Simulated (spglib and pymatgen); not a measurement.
```cif
data_O16Zr8
_chemical_formula_sum 'Zr8 O16'
_space_group_name_H-M_alt 'Pbca'
_space_group_IT_number 61
_space_group_name_Hall '-P 2ac 2ab'
_cell_length_a 5.09813
_cell_length_b 10.09309
_cell_length_c 5.27144
_cell_angle_alpha 90.000
_cell_angle_beta 90.000
_cell_angle_gamma 90.000
loop_
_atom_site_label
_atom_site_type_symbol
_atom_site_symmetry_multiplicity
_atom_site_Wyckoff_symbol
_atom_site_fract_x
_atom_site_fract_y
_atom_site_fract_z
_atom_site_occupancy
Zr1 Zr 8 c 0.25305 0.11555 0.03410 1
O1 O 8 c 0.12781 0.21008 0.37471 1
O2 O 8 c 0.49746 0.47759 0.23877 1
```

Question: Describe the stacking of atomic layers parallel to (100) and the surface mesh of an ideal cut.

Answer: Surface mesh 5.271 Å × 10.093 Å, angle 90.0°, area 53.21 Å². The stacking repeats (up to a lateral shift) every 5.098 Å. Layers (atoms within 0.1 Å grouped), per mesh:

| layer | height (Å) | atoms | formal charge | gap to next (Å) |
|---|---|---|---|---|
| 1 | 0.00 | O2 | -4 | 0.62 |
| 2 | 0.62 | Zr4 | +16 | 0.62 |
| 3 | 1.25 | O2 | -4 | 0.65 |
| 4 | 1.90 | O4 | -8 | 0.65 |
| 5 | 2.55 | O2 | -4 | 0.62 |
| 6 | 3.17 | Zr4 | +16 | 0.62 |
| 7 | 3.79 | O2 | -4 | 0.65 |
| 8 | 4.45 | O4 | -8 | 0.65 |

With formal charges Zr +4, O -2: every repeat unit of whole layers carries a dipole, Tasker type III (polar); the ideal cut needs charge compensation.

The structure is the DFT-relaxed one (GGA, GGA+U or r2SCAN) of Materials Project entry mp-1190186. Worked out with spglib and pymatgen to 0.01 Å.
